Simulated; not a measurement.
## CdIn2O4: computed property card

CdIn₂O₄:
```xyz
14
Lattice="0.0000 4.6005 4.6005 4.6005 0.0000 4.6005 4.6005 4.6005 0.0000" Properties=species:S:1:pos:R:3 pbc="T T T"
In     5.7506     5.7506     5.7506
In     5.7506     3.4504     3.4504
In     3.4504     5.7506     3.4504
In     3.4504     3.4504     5.7506
Cd     2.3002     2.3002     2.3002
Cd     0.0000     0.0000     0.0000
O      7.9301     7.9301     7.9301
O      7.9301     5.8714     5.8714
O      5.8714     7.9301     5.8714
O      5.8714     5.8714     7.9301
O      3.5711     3.5711     3.5711
O      3.5711     5.6298     5.6298
O      5.6298     3.5711     5.6298
O      5.6298     5.6298     3.5711
```

Space group Fd-3m (No. 227), spinel; conventional cell a = 9.201 Å, b = 9.201 Å, c = 9.201 Å, α = 90.00°, β = 90.00°, γ = 90.00°.

Method: DFT-r²SCAN with PAW potentials. Geometry: relaxed at this level of theory. Other levels are named where they apply.

**Cell and energy**

```json
{
  "volume_per_atom": "13.91 Å³",
  "density": "6.92 g/cm³",
  "Formation energy from the elements (no fitted shifts)": "-162 kJ/mol of atoms"
}
```

**Electronic structure**

```json
{
 "band_gap": "1.57 eV (indirect)",
 "valence_band_maximum": "at L",
 "conduction_band_minimum": "at Γ",
 "smallest_direct_gap_on_the_standard_path": "1.63 eV",
 "electron_effective_mass": "0.20 mₑ (isotropic)",
 "Electron effective mass with spin–orbit coupling": "0.20 mₑ (isotropic)",
 "Hole effective mass with spin–orbit coupling": "1.3, 1.3, 7.1 mₑ (principal values)",
 "HSE06 gap on the r²SCAN cell": "2.53 eV",
 "Gap with spin–orbit coupling": "1.56 eV"
}
```

**Mechanics**

```json
{
 "Bulk modulus (Birch–Murnaghan fit)": "147 GPa",
 "Pressure derivative B′": "4.6"
}
```

**Charges**

```json
{
 "bader_charges": "In +1.93, Cd +1.28, O -1.29 e"
}
```

The r²SCAN relaxation kept the symmetry of its start. The references are the lowest solids computed at this level, not always the standard phases (solids in place of the gases). Scalar-relativistic: spin–orbit coupling is off unless named, which matters more the heavier the elements.

Potentials: the later of the program's two PAW sets.
